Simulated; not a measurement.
An input:

Input:
```yaml
crystal:
  lattice:
    - [-2.1757686677, 2.1757686677, 3.329812536]
    - [2.1757686677, -2.1757686677, 3.329812536]
    - [2.1757686677, 2.1757686677, -3.329812536]
  atoms:
    - { symbol: B, position: [0.25, 0.75, 0.5] }
    - { symbol: P, position: [0.0, 0.0, 0.0] }
    - { symbol: O, position: [0.2656056566, 0.3855072785, 0.3973198127] }
    - { symbol: O, position: [0.6144927215, 0.0118125342, 0.8800983781] }
    - { symbol: O, position: [0.9881874658, 0.8682858439, 0.6026801873] }
    - { symbol: O, position: [0.1317141561, 0.7343943434, 0.1199016219] }
kpoints:
  mp_grid: { grid: [9, 9, 9] }
  band_path:
    path:
      - [[0.0, 0.0, 0.0], [0.0, 0.0, 0.5], [0.25, 0.25, 0.25], [0.0, 0.5, 0.0], [0.0, 0.0, 0.0], [0.5, 0.5, -0.5], [0.3567396753, 0.6432603247, -0.3567396753]]  # Γ-X-P-N-Γ-M-S
      - [[-0.3567396753, 0.3567396753, 0.3567396753], [0.0, 0.0, 0.0]]  # S_0-Γ
      - [[0.0, 0.0, 0.5], [-0.2134793506, 0.2134793506, 0.5]]  # X-R
      - [[0.5, 0.5, -0.2134793506], [0.5, 0.5, -0.5]]  # G-M
      - [VBM, CBM]
    npoints: 12
hamiltonian:
  xc: r2scan
  pseudopotentials: { kind: paw }
scf:
  n_extra_bands: 12
  convergence: { dr2_threshold: 0.0000000001 }
  occupations: { method: fixed }
checkpoint: { write: static.run }
output:
  forces: true
  stress: true
  eigenvalues: true
  cutoff_correction: 700 eV
  dos:
    e_range: [-15.0, 12.0]
    de: 0.05
    nscf_kmesh: { grid: [14, 14, 14] }
    projected: { site_lists: { cell: [B, O, P] } }
```

Task: How many symmetry operations and irreducible k-points will the run report?

Result: 4 operations, 105 of 729 k-points.

Task: With a cutoff of 500 eV, how many plane waves at Γ?

Result: 1581.

It took very roughly 2 core-minutes on shared server cores.

Space group I-4. The first step of the workflow began from a Materials Project structure, measured or hypothetical; the Crystallography Open Database files this formula in space group No. 82, but the cells were not matched. Whether it is the stable phase at ambient conditions was not checked. The cell was relaxed with r²SCAN under the symmetry of its start; its stability against distortions is not shown here.

Potentials: the later of the program's two PAW sets.

The program is a plane-wave DFT code.
